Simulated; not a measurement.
Computed properties of ScAu

ScAu:
```yaml
crystal:
  lattice:
    - [3.32141, 0.00000, 0.00000]
    - [0.00000, 3.32141, 0.00000]
    - [0.00000, 0.00000, 3.32141]
  atoms:
    - { symbol: Sc, position: [0.50000, 0.50000, 0.50000] }
    - { symbol: Au, position: [0.00000, 0.00000, 0.00000] }
```

Space group Pm-3m (No. 221), CsCl type; conventional cell a = b = c = 3.321 Å, α = β = γ = 90.00°.

Method: LDA (plane waves, PAW). The cell and atoms are relaxed at this level. Other levels are named where they apply.

### Cell and energy

- Volume per atom: 18.32 Å³
- Density: 10.96 g/cm³
- Formation energy from the elements (no fitted shifts): -0.86 eV/atom

### Electronic structure

- Electronic character: metallic (no gap)
- Density of states at the Fermi level: 0.76 states/eV per atom (mean over ±0.08 eV)

### Mechanics

- Bulk modulus (Birch–Murnaghan fit) = 127 GPa
- Pressure derivative B′ = 4.4
- Elastic constants (relaxed ions, GPa) = C11 = 160, C12 = 110, C44 = 55.4
- Mechanical stability = stable (all eigenvalues of C positive)
- Hill bulk and shear moduli = 127 and 40.3 GPa
- Young's modulus = 109 GPa
- Poisson's ratio = 0.36
- Debye temperature from the elastic constants = 244 K

### Phonons

- Highest zone-centre frequency: 156 cm^-1
- Zone-centre stability: no imaginary mode at Γ

The workflow started from a Materials Project entry (that database holds measured and hypothetical structures alike); the Crystallography Open Database files this formula in space group No. 221, but the cells were not matched. Its standing as an ambient phase is unchecked. The cell was relaxed with LDA under the symmetry of its start. The run is not spin-polarised. As this level gives no gap, shear constants depend on the k-mesh and smearing (Fermi–Dirac, 0.1 eV here). As this level gives no gap, phonon frequencies hold no LO–TO term and depend on the k-mesh and smearing (Fermi–Dirac, 0.1 eV here). The references are the lowest solids computed at this level, not always the standard phases. Scalar-relativistic: spin–orbit coupling is off unless named, which matters more the heavier the elements.

Potentials: the later of the program's two PAW sets.
